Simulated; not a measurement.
Zn5Ge2O under compression: one row to predict

The structure comes from a proposed guess, relaxed at this level; another structure or a mixture of phases may lie lower.

Method: DFT PBE, scalar-relativistic, plane waves, PAW. Plane waves to 420 eV, a 12×12×2 mesh through Γ for the 8-atom cell and 0.10 eV Gaussian smearing; no spin polarisation.

Space group P-3m1 (No. 164). a = 3.048 Å, b = 3.048 Å, c = 15.314 Å, α = 90.00°, β = 90.00°, γ = 120.00°
| atom | site | symmetry | x | y | z |
| --- | --- | --- | --- | --- | --- |
| Zn | 2d | 3m. | 0.6667 | 0.3333 | 0.9159 |
| Zn | 2d | 3m. | 0.3333 | 0.6667 | 0.3684 |
| Zn | 1b | -3m. | 0.0000 | 0.0000 | 0.5000 |
| Ge | 2d | 3m. | 0.6667 | 0.3333 | 0.2240 |
| O | 1a | -3m. | 0.0000 | 0.0000 | 0.0000 |

The cell was set to several volumes, with shape and atoms relaxed at each where symmetry leaves them free. Pressure is positive in compression, and energies count from the lowest row. No row has a gap on its mesh.

```tsv
row	V (Å³/atom)	P (GPa)	ΔE (meV/atom)
1	13.556	12.72	64.6
2	14.018	8.63	34.0
3	14.480	?	?
4	14.942	2.37	3.3
5	15.405	0.02	0.0
6	15.867	-1.95	2.8
7	16.329	-3.63	10.9
8	16.945	-5.46	28.5
```

Question: Find B = −V·ΔP/ΔV from rows 4 and 6 and from rows 1 and 2, and from the two its slope B′ and its value B0 at zero pressure.

Answer: Rows 4 and 6 give −(14.942 + 15.867)/2 × (-1.95 − (2.37))/(15.867 − 14.942) = 71.9 GPa at a mean pressure of 0.21 GPa. Rows 1 and 2 give −(13.556 + 14.018)/2 × (8.63 − (12.72))/(14.018 − 13.556) = 122.1 GPa at a mean pressure of 10.68 GPa. So B′ = (122.1 − 71.9)/(10.68 − (0.21)) = 4.79 and B0 = 71.9 − 4.79 × (0.21) = 70.9 GPa. A third-order Birch–Murnaghan fit to all the energies gives B0 = 72.1 GPa and B′ = 4.9.

Question: Estimate the pressure and energy of row 3.

Answer: From row 5, V0 = 15.405 × (1 + (0.02)/70.9) = 15.409 Å³/atom. Murnaghan's form P = (B0/B′)·[(V0/V)^B′ − 1] gives (70.9/4.79) × [(15.409/14.480)^4.79 − 1] = 5.14 GPa; the computed pressure is 5.22 GPa, so the estimate is off by -0.08 GPa. The work of compression from row 4, with the mean of the two pressures, gives ΔE = 3.3 + (5.14 + 2.37)/2 × (14.942 − 14.480)/160.2 × 1000 = 14.1 meV/atom (1 eV/Å³ = 160.2 GPa); the computed value is 14.2 meV/atom.

All volumes keep the k mesh of the relaxed cell. Symmetry constrained the relaxation, so the result can be a saddle point.

Cost: 9 of the runs behind this (inputs of 8 atoms; 1 unconverged or failed) lasted 47 s to 3.9 min of wall time each (median 75 s), on one thread of Arm Neoverse V2. For example: PBE fixed-volume relaxation (7 runs), 69 to 83 s each; PBE cell relaxation, 3.9 min. Launch command: `dft run input.yaml --threads 1 --pin off --max-ram 2560MiB --backend cpu --events-out ev --progress --plain --runs-dir out`. This isn't a like-for-like benchmark. The hosts were shared, so the times are rough. The program was a development build.
